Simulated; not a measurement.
Given:

MgO:
Space group Fm-3m (No. 225); a = 4.2545 Å, b = 4.2545 Å, c = 4.2545 Å, α = 90.00°, β = 90.00°, γ = 90.00°

| atom | site | symmetry | x | y | z |
|---|---|---|---|---|---|
| Mg | 4b | m-3m | 0.5000 | 0.5000 | 0.5000 |
| O | 4a | m-3m | 0.0000 | 0.0000 | 0.0000 |
(The calculation used a cell of 2 atoms; values per cell refer to that cell.)

This is the PBE-relaxed structure.

Problem. All from PBE (plane waves, PAW), unless another level is named. Predict the formation energy from the elements (no fitted shifts).

Solution. -2668 meV/atom.

Problem. And the hole effective mass, band 1 of 3 at the edge?

Solution. 2.2 along [100], 6.0 along [110], 3.8 along [111] (mₑ).

The PBE relaxation kept the symmetry of its start. The references are the lowest solids computed at this level, not always the standard phases (solids in place of the gases).

Potentials: the earlier of the program's two PAW sets.

Edges and masses are those of Kohn–Sham bands, whose gap is no quasiparticle gap.
